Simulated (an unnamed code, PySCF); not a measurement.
Question: Find candidates with highest occupied level -11 to -8.2 eV (ωB97X/def2-TZVPD, PySCF); vertical ionisation energy (to the doublet) 9.4 to 12 eV (CCSD(T)/CBS(def2-TZVPPD,def2-QZVPPD), the unnamed code); mean static polarisability 38 to 61 bohr³ (HF/def2-TZVPD, PySCF).

Answer: Several could match; the one computed here: 

```csv
substance,highest occupied level,vertical ionisation energy (to the doublet),mean static polarisability,conditions
ClI (SMILES ClI),-10.15 eV,10.45 eV,48.7 bohr³,"gas phase, geometry B3LYP-D3(BJ)/def2-TZVP; geometry B3LYP-D3(BJ)/def2-TZVP (unnamed code). Frozen core, no spin-orbit coupling"
```

Stability and synthesis are not judged here.
